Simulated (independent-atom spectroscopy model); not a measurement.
Calculated by the mixture rule from the Elam, Ravel and Sieber tables (narrow beam). Densities come from database cells, mostly DFT-relaxed, and some compounds are hypothetical. Photon energy 20 keV.

Question: Which material comes closest to a target of 57 for μ/ρ (cm²/g)?
A. YbCrSb₃ (7.95 g/cm³)
B. Ni₂Hg₂SF₆ (6.873 g/cm³)
C. CaCe₂Te₄ (6.264 g/cm³)
D. ThSi₂Os₂ (12.894 g/cm³)

Answer: B. The values are CaCe₂Te₄ 26.19; YbCrSb₃ 32.33; Ni₂Hg₂SF₆ 55.24; ThSi₂Os₂ 72.92.
